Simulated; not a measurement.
# Pa₃Zn in the antiAuCu3 structure

Level of theory: DFT, PBEsol, scalar-relativistic, collinear spin; plane waves to 420 eV with PAW datasets, Γ-centred 8×8×8 mesh, 0.05 eV Gaussian smearing; PAW files: the program's generated set soft_2.

```yaml
crystal:
  lattice:
    - [4.42960, 0.00000, 0.00000]
    - [0.00000, 4.42960, 0.00000]
    - [0.00000, 0.00000, 4.42960]
  atoms:
    - { symbol: Pa, position: [0.00000, 0.50000, 0.50000] }
    - { symbol: Pa, position: [0.50000, 0.50000, 0.00000] }
    - { symbol: Pa, position: [0.50000, 0.00000, 0.50000] }
    - { symbol: Zn, position: [0.00000, 0.00000, 0.00000] }
```

The structure was built from a prototype; whether the compound forms in it isn't claimed.

Magnetic state: non-magnetic, site spin moments none.

The cell above was scaled in volume, its shape and atoms being fixed by the lattice's symmetry. Energies are counted from the cell above.

Cell and atoms are those of this level's equilibrium.

```json
{"V (Å³/atom)": "20.86", "ΔE (meV/atom)": "11.9", "P (GPa)": "4.6"}
{"V (Å³/atom)": "21.29", "ΔE (meV/atom)": "2.7", "P (GPa)": "2.2"}
{"V (Å³/atom)": "21.73", "ΔE (meV/atom)": "0.0", "P (GPa)": "-0.1"}
{"V (Å³/atom)": "22.16", "ΔE (meV/atom)": "3.0", "P (GPa)": "-2.1"}
{"V (Å³/atom)": "22.60", "ΔE (meV/atom)": "11.2", "P (GPa)": "-3.9"}
```

Problem. What do the points give for the equilibrium volume, the bulk modulus and its pressure derivative (third-order Birch–Murnaghan)?

Solution. V0 = 21.71 Å³/atom, B0 = 106 GPa, B0′ = 4.2.

B0·V0 = 106.2 GPa × 21.71 Å³ = 14.38 eV/atom sets the scale: near the minimum ΔE ≈ ½ B0 V0 x², with x = V/V0 − 1, and a pressure of 1.1 GPa squeezes the volume by about 1 %. At the ends of the curve: x = −3.9 % predicts 11.1 meV/atom and the run gives 11.9; x = +4.1 % predicts 12.0 meV/atom and the run gives 11.2. The lopsidedness is anharmonic: atoms resist being pushed together more than being pulled apart.

No spin–orbit coupling, a notable omission for heavy elements. The starting moments died out; a magnetic state reached from other starts isn't excluded. The run is a metal.

Run times: 5 of the runs behind this (inputs of 4 atoms) needed 25 to 50 s of wall time each (median 34 s), on 4 threads (processor not recorded). Launch command: `dft run input.yaml --threads 4 --pin off --max-ram 4096MiB --backend cpu --events-out ev --progress --plain --runs-dir out`. The program was a development build.
